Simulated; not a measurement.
**MnSe: input and output**

The input, for the program (plane waves, PAW):

```yaml
crystal:
  lattice:
    - [0.0, 2.917303, 2.917303]
    - [2.917303, 0.0, 2.917303]
    - [2.917303, 2.917303, 0.0]
  atoms:
    - { symbol: Mn, position: [0.0, 0.0, 0.0] }
    - { symbol: Se, position: [0.25, 0.25, 0.25] }
  symmetry: { tolerance: 0.0003 }
kpoints:
  mp_grid: { grid: [10, 10, 10], shift: [0, 0, 0] }
  band_path:
    path:
      - [0.0, 0.0, 0.0]
      - [-0.5, -0.5, 0.0]
      - [-0.375, -0.375, 0.25]
      - [-0.375, 0.0, 0.375]
      - [0.0, 0.0, 0.0]
      - [0.0, 0.0, 0.5]
      - [-0.5, -0.25, 0.25]
      - [-0.5, -0.5, 0.0]
    npoints: 8
magnetization:
  spin_polarized: false
scf:
  occupations: { method: fermi_dirac }
  lower_state_search: "off"
  max_iter: 200
hamiltonian:
  pseudopotentials: { kind: paw }
  xc: pbesol
  hubbard:
    projectors: all-electron-ortho-atomic
    sites: [{ species: Mn, l: d, u: 5.48, j: 0.9 }]
basis:
  ecutwfc: 420
  fft_grid_basis: typed
output:
  forces: true
  stress: true
  eigenvalues: true
  bader: true
  populations: true
  elf: true
  write_potential: true
  volumetric_format: npy
  dos:
    e_range: [-12, 8]
    de: 0.05
    projected: { site_lists: { Mn: [Mn], Se: [Se] } }
checkpoint:
  read: saved_state
```

The saved state is an earlier solution for the same cell, perhaps on another mesh. 

Output (shortened):

```
SCF iter   1: F=—  Δρ=2.55e-2  dr2=2.41e-2
SCF iter   2: F=—  Δρ=4.18e-3  dr2=5.15e-3
SCF iter   3: F=—  Δρ=1.75e-3  dr2=1.05e-3
SCF iter   4: F=—  Δρ=4.46e-4  dr2=1.13e-4
SCF iter   5: F=—  Δρ=2.58e-4  dr2=4.19e-5
SCF iter   6: F=—  Δρ=1.19e-4  dr2=5.00e-6
SCF iter   7: F=—  Δρ=9.87e-5  dr2=3.58e-6
SCF iter   8: F=—  Δρ=2.84e-5  dr2=3.62e-7
SCF iter   9: F=-9287.7977 eV  Δρ=1.38e-5  dr2=7.83e-8
Free energy (F): -9287.7977 eV
Harris-Foulkes:  -9287.7977 eV  (|F-HF|=3.43e-8)
Internal energy: -9287.7317 eV  (E = F + TS)
E sigma→0 (E₀):  -9287.7647 eV
Entropy (-TS):   -0.0660 eV (-32.986 meV/atom)
Fermi energy:    7.7128 eV
--- Per-component energies (eV) ---
  E_band       = -747.8595
  E_kinetic    = 419.0054
  E_local      = -5141.3443  (includes V_loc(G=0)·N_el)
  E_nonlocal   = -344.2961
  E_hartree    = 2324.2510
  E_xc         = -212.2289
  E_vxc        = -237.9587  (∫ρ·V_xc dr)
  E_hubbard    = 3.1128  (on-site DFT+U / exact-exchange correction)
  E_vhub       = -6.9363  (the Hubbard potential's part of the band-sum identity)
  E_paw        = -3141.0791  (= ΣΔE_a)
  E_vpaw       = -84.8453  (= ΣTr[D̂ρ^β])
  E_aug_tail   = -0.0006  (compensation charges beyond the density's cutoff)
  E_ewald      = -3196.3299
  E_core_change = 1.1781  (= ΣΔE_core)
  E_smearing   = -0.0660  (= −TS)
--- Stress (GPa, compression-positive) ---
      -12.8433       0.0000       0.0000
        0.0000     -12.8433       0.0000
        0.0000       0.0000     -12.8433
  P = ⅓ Tr σ = -12.8433 GPa (-128.433 kbar)
--- Löwdin populations: 2 sites ---
  site symbol       q [e]
     0     Mn     14.3398
     1     Se     16.4868
  spilling = 0.0056 (of n_electrons = 31.0000)
```

Absolute energies hang on the potentials; compare differences alone.

Origin: a known structure type with other elements, at an estimated volume, so it need not be a known compound. Caveats: no spin polarisation, so a magnetic state may lie lower.

The run behind this (2 atoms in its input) took 25 s on one thread (processor not recorded). The program was a development build.
